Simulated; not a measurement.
**A decomposition energy, worked out: K3Lu3Hg2**

Theory: DFT PBE, scalar-relativistic, plane waves, PAW. All cells share a 420 eV cutoff and Γ-centred k meshes spaced about 0.3 Å⁻¹ or finer (0.25 for metals, 2π included). No spin polarisation.

Energies over the elements count from the elements' standard structures at the same level, with no fitted energy shifts. The references include crystalline Hg.

These are static total energies at zero pressure. Spin–orbit coupling, which can matter for Hg, is left out.

A trial structure of K3Lu3Hg2 (reached from: K3Ag3As2 type (R-3m); relaxed: space group R-3m (No. 166), a = 6.692 Å, c = 25.100 Å) has a formation energy of 0.161 eV/atom. At its composition the lowest mixture among the elements and 9 reference phases computed alike (others may be missing) consists of these:

```tsv
phase	source	ΔE_f (eV/atom)
K (solid)	element	-0.001
Lu (solid)	element	0.000
LuHg (Pm-3m)	Materials Project	-0.450
```

The lowest database cell of K (-0.001) lies slightly below the reference, hence the non-zero entry.

**Question.** Write the balanced decomposition and find its energy per atom, per formula unit and per mole of formula units.

**Answer.** Balancing K, Lu and Hg gives K3Lu3Hg2 → 3 K + Lu + 2 LuHg. The left side holds 8 atoms, and the products take 3/8 (K), 1/8 (Lu) and 4/8 (LuHg) of them. The mixture therefore lies at 3/8 × (-0.001) + 1/8 × (0.000) + 4/8 × (-0.450) = -0.225 eV/atom. The reaction energy is -0.225 − (0.161) = -0.386 eV/atom. Times 8 atoms that is -3.088 eV per K3Lu3Hg2, and times 96.485 it is -298 kJ per mole of K3Lu3Hg2. Decomposition is downhill, so the trial structure is unstable against this mixture.
